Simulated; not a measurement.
CsCaBr3 (cubic perovskite, Pm-3m) is relaxed with r²SCAN in a plane-wave PAW code. What lattice parameters of the conventional cell result?

a = 5.708 Å.

Is it a metal or does it have a gap at this level?

A gap of 5.20 eV, indirect.

The workflow started from a Materials Project entry (that database holds measured and hypothetical structures alike); the Crystallography Open Database copy checked does not list it. Whether it is the stable phase at ambient conditions was not checked. The r²SCAN relaxation kept the symmetry of its start; phonons on a q-mesh show weakly imaginary modes. Scalar-relativistic: spin–orbit coupling is off unless named, which matters more the heavier the elements.

Potentials: the later of the program's two PAW sets.
